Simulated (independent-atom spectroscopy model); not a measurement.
Angle-resolved photoemission from 1.7 nm Ta on SiO₂

Calculated: angle-resolved photoelectron peak ratio of a uniform film on a substrate, with effective attenuation lengths from TPP-2M inelastic mean free paths (nominal band gaps) corrected for elastic scattering by the single-scattering albedo, Dirac-Hartree-Slater cross sections, magic-angle geometry in the dipole approximation. Angles are from the surface normal. Film Ta (16.38 g/cm³) on SiO₂ (2.2 g/cm³), photon energy 1486.7 eV, peaks Ta 4d5/2 (film) and O 1s (substrate).

Attenuation lengths: 1.49 nm for the film peak in the film, 1.20 nm for the substrate peak in the film and 2.59 nm in the substrate.

The ratio is R = R∞·[1 − exp(−d/(L_f cos θ))]/exp(−d/(L_s cos θ)), with L_f and L_s the first two lengths and R∞ = 2.247 the ratio of the bulk signals, which holds the third.

```tsv
emission angle (°)	film/substrate ratio
0	6.32
10	6.51
20	7.15
30	8.46
40	11.1
45	13.4
50	16.9
55	23.0
```
